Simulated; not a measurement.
Substitutions in NbB₂

Theory: DFT PBE, scalar-relativistic, plane waves, PAW. Run with 420 eV cutoff, 15×15×12 k-mesh, Gaussian smearing of 0.10 eV, no spin polarisation.

Reference structure (relaxed):

```cif
data_structure
_symmetry_space_group_name_H-M 'P6/mmm'
_symmetry_Int_Tables_number 191
_cell_length_a 3.1081
_cell_length_b 3.1081
_cell_length_c 3.3290
_cell_angle_alpha 90.000
_cell_angle_beta 90.000
_cell_angle_gamma 120.000
_cell_volume 27.85
loop_
_atom_site_label
_atom_site_type_symbol
_atom_site_symmetry_multiplicity
_atom_site_Wyckoff_symbol
_atom_site_fract_x
_atom_site_fract_y
_atom_site_fract_z
_atom_site_occupancy
Nb1 Nb 1 a 0.00000 0.00000 0.00000 1
B1 B 2 d 0.33333 0.66667 0.50000 1
```

Each substitution replaces an element on all its sites; cell and atoms are then relaxed within the symmetry of the start. The crystals needn't be the stable forms of their compositions. Lengths are those of the primitive cell. Mesh and smearing follow each crystal's size and gap, and collinear spin was kept, from parallel moments, in Tl2V alone; the others ran without spin polarisation.

Spin-orbit coupling is left out, which matters for the bands and energies of heavy elements.

Give the relaxed structure after B→C.

```cif
data_structure
_symmetry_space_group_name_H-M 'P6/mmm'
_symmetry_Int_Tables_number 191
_cell_length_a 3.1808
_cell_length_b 3.1808
_cell_length_c 3.1051
_cell_angle_alpha 90.000
_cell_angle_beta 90.000
_cell_angle_gamma 120.000
_cell_volume 27.21
loop_
_atom_site_label
_atom_site_type_symbol
_atom_site_symmetry_multiplicity
_atom_site_Wyckoff_symbol
_atom_site_fract_x
_atom_site_fract_y
_atom_site_fract_z
_atom_site_occupancy
Nb1 Nb 1 a 0.00000 0.00000 0.00000 1
C1 C 2 d 0.33333 0.66667 0.50000 1
```
The structure is hexagonal, space group P6/mmm (No. 191). Conventional cell: a = 3.181 Å, b = 3.181 Å, c = 3.105 Å, α = 90.00°, β = 90.00°, γ = 120.00°. Nb (site symmetry 6/mmm) has 12 C at 2.40 Å as nearest neighbours. C (site symmetry -6m2) is surrounded by 3 C at 1.84 Å.

Give the relaxed structure after B→Al, Nb→Ta.

```cif
data_structure
_symmetry_space_group_name_H-M 'P6/mmm'
_symmetry_Int_Tables_number 191
_cell_length_a 4.5040
_cell_length_b 4.5040
_cell_length_c 2.7874
_cell_angle_alpha 90.000
_cell_angle_beta 90.000
_cell_angle_gamma 120.000
_cell_volume 48.97
loop_
_atom_site_label
_atom_site_type_symbol
_atom_site_symmetry_multiplicity
_atom_site_Wyckoff_symbol
_atom_site_fract_x
_atom_site_fract_y
_atom_site_fract_z
_atom_site_occupancy
Ta1 Ta 1 a 0.00000 0.00000 0.00000 1
Al1 Al 2 d 0.33333 0.66667 0.50000 1
```
Symmetry: P6/mmm, No. 191, hexagonal system. Conventional cell: a = 4.504 Å, b = 4.504 Å, c = 2.787 Å, α = 90.00°, β = 90.00°, γ = 120.00°. Ta (site symmetry 6/mmm) is surrounded by 2 Ta at 2.79 Å and 12 Al at 2.95 Å. Al (site symmetry -6m2) is surrounded by 5 Al at 2.60 to 2.79 Å and 6 Ta at 2.95 Å.

Time and hardware: 7 of the runs behind this (PBE cell relaxation; inputs of 3 atoms) took 7.1 to 44 s of wall time each (median 13 s), on one thread (processor not recorded). The program was a development build.
